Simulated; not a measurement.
CrB4 in space group Immm (No. 71; Cr on 2a, B on 8l) at seven volumes, plane-wave PAW LDA, shape and atoms relaxed at each. One row is withheld.

| V (Å³/atom) | P (GPa) |
|---|---|
| 6.476 | ? |
| 6.690 | 20.63 |
| 6.903 | 9.56 |
| 7.117 | 0.00 |
| 7.330 | -8.26 |
| 7.544 | -15.40 |
| 7.757 | -21.58 |

### Question
Fit the shown pressures and predict the withheld one.

### Answer
Third-order Birch–Murnaghan: P = (3/2)B₀(x^(7/2) − x^(5/2))[1 + (3/4)(B′ − 4)(x − 1)] with x = (V₀/V)^(2/3). Least squares on the six rows gives V₀ = 7.117 Å³/atom, B₀ = 295.9 GPa, B′ = 3.87. At V = 6.476, x = 1.0649 and P = 33.52 GPa. The run itself gave 33.45 GPa.

The first step of the workflow began from a Materials Project structure, measured or hypothetical; the Crystallography Open Database files this formula in space group No. 71, but the cells were not matched. Its standing as an ambient phase is unchecked. The cell was relaxed with LDA under the symmetry of its start; whether a distortion lowers the energy is not shown. No spin polarisation was allowed.

Potentials: the later of the program's two PAW sets.
